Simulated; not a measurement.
LiTaO₃ in space group R3c (No. 161; Li on 6a, Ta on 6a, O on 18b) at seven volumes, the unnamed program at the LDA level (PAW), shape and atoms relaxed at each. One row is withheld.

```
V (Å³/atom)  P (GPa)  gap on the k-mesh (eV)
-----------  -------  ----------------------
9.236          15.73                    4.18
9.540           9.72                    4.08
9.845              ?                       ?
10.149         -0.02                    3.83
10.454         -3.81                    3.73
10.758         -6.89                    3.65
11.063         -9.12                    3.60
```

### Question
Fit the shown pressures and predict the withheld one.

### Answer
Third-order Birch–Murnaghan: P = (3/2)B₀(x^(7/2) − x^(5/2))[1 + (3/4)(B′ − 4)(x − 1)] with x = (V₀/V)^(2/3). Least squares on the six rows gives V₀ = 10.145 Å³/atom, B₀ = 133.1 GPa, B′ = 5.05. At V = 9.845, x = 1.0202 and P = 4.31 GPa. The run itself gave 4.50 GPa.

### Question
Do the same for the gap.

### Answer
A parabola in y = ln(V/V₀) gives E_g = 3.83 + (-3.3)y + (6)y² eV; at y = -0.0300 that is 3.94 eV. The run gave 3.95 eV.

The LDA relaxation kept the symmetry of its start. No spin polarisation was allowed. Spin–orbit coupling is left out wherever it is not named.

Potentials: the later of the program's two PAW sets.
